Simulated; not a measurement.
MnAu:
```
CELL_PARAMETERS angstrom
      3.29778     0.00000     0.00000
      0.00000     3.29778     0.00000
      0.00000     0.00000     6.04536
ATOMIC_POSITIONS crystal
  Mn 0.50000 0.50000 0.00000
  Au 0.00000 0.00000 0.75000
  Mn 0.50000 0.50000 0.50000
  Au 0.00000 0.00000 0.25000
```
The run started spin-polarised and ended antiferromagnetic, with ferromagnetic Mn layers alternating in sign along c.

Relaxed with r²SCAN.

Question: Map the valence electron density (e/Å³), cut off at 6 on the plane through (0.500, 0.500, 0.000) spanned by u = [0, 0, 1] and v = [1, 1, 0] in lattice vectors, from DFT-r²SCAN with PAW potentials.

Answer: x is the fraction of u, y of v (the angle between them is 90°; rows are the nearest grid lines); atoms in the plane: Mn at (0.00, 0.00), Au at (0.75, 0.50), Mn at (0.50, 0.00), Au at (0.25, 0.50).
```
|@@@*.      .*@@@@@*.      .*@@@|
|@@@=.      .=@@@@@=.      .=@@@|
|@@#:        :#@@@#:        :#@@|
|*=:          :=*=:          :=*|
|..            ...            ..|
|                               |
|                               |
|      ....           ....      |
|    .:=++=:.       .:=++=:.    |
|    :+@@@@+:       :+@@@@+:    |
|   .=@@@@@@=.     .=@@@@@@=.   |
|   .*@@@@@@+.     .+@@@@@@*.   |
|   .*@@@@@@+.     .+@@@@@@*.   |
|   .=@@@@@@=.     .=@@@@@@=.   |
|    :+@@@@+:       :+@@@@+:    |
|    .:=++=:.       .:=++=:.    |
|      ....           ....      |
|                               |
|                               |
|..            ...            ..|
|*=:          :=*=:          :=*|
|@@#:        :#@@@#:        :#@@|
|@@@=.      .=@@@@@=.      .=@@@|
|@@@*.      .*@@@@@*.      .*@@@|
```
Scale: ten equal steps from 0.153 (start of ' ') to 6.00 (end of '@'), in the order ' .:-=+*#%@'; x runs from 0.000 to 1.00, y from 0.000 (bottom) to 1.00 (top).

The density is the valence pseudo-density with augmentation charge, so density and ELF within about 1 Å of a nucleus are not all-electron values.

Space group P4/mmm. The cell is the cubic CsCl-type cell doubled along c for the spin order; after relaxation each half has c/a = 0.92. The layered spin order allows this tetragonal distortion; its size may depend on the functional. The cell keeps a stress of up to 0.2 GPa. Symmetry was held in the r²SCAN relaxation, as lowered by the spin order; its stability against distortions is not shown here. Magnetic state: antiferromagnetic, chosen from 4 collinear starts compared on coarse meshes (ties went to the first, and starts can fall back to one state), not a proven ground state. Other orbital occupations within this spin state were not tried. For itinerant 3d metals, meta-GGAs of the SCAN family and hybrids are commonly reported to give too large moments. Scalar-relativistic: spin–orbit coupling is off unless named, which matters more the heavier the elements.

Potentials: the later of the program's two PAW sets.
